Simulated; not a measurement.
# Relativistic treatment of Ac

```xyz
1
Lattice="0.0000 2.6555 2.6555 2.6555 0.0000 2.6555 2.6555 2.6555 0.0000" Properties=species:S:1:pos:R:3 pbc="T T T"
Ac    0.0000    0.0000    0.0000
```

The cell comes from COD entry 9008458, which wasn't checked; take it as a given geometry.

One fixed cell is solved with PBE by LAPW (all electrons) under different relativistic treatments. Pressure is positive in compression.

Sampling and basis: a Γ-centred 11×11×11 k mesh, Fermi–Dirac smearing of 0.05 eV, basis error target 1 meV/atom, no spin polarisation.

```json
{"setting": "scalar-relativistic", "P (GPa)": "6.42"}
{"setting": "non-relativistic", "P (GPa)": "?"}
{"setting": "with spin–orbit coupling", "P (GPa)": "?"}
{"setting": "scalar-relativistic, inner shells corrected to Dirac", "P (GPa)": "6.40"}
```

Q: Give the missing entry: row "with spin–orbit coupling", column "P (GPa)".

A: 6.49.

Q: Fill in "P (GPa)" for the row "non-relativistic".

A: -5.44.

Run times: 4 timed runs behind this took 4.3 to 53 s of wall time each, on one thread (processor not recorded). The program was a development build.
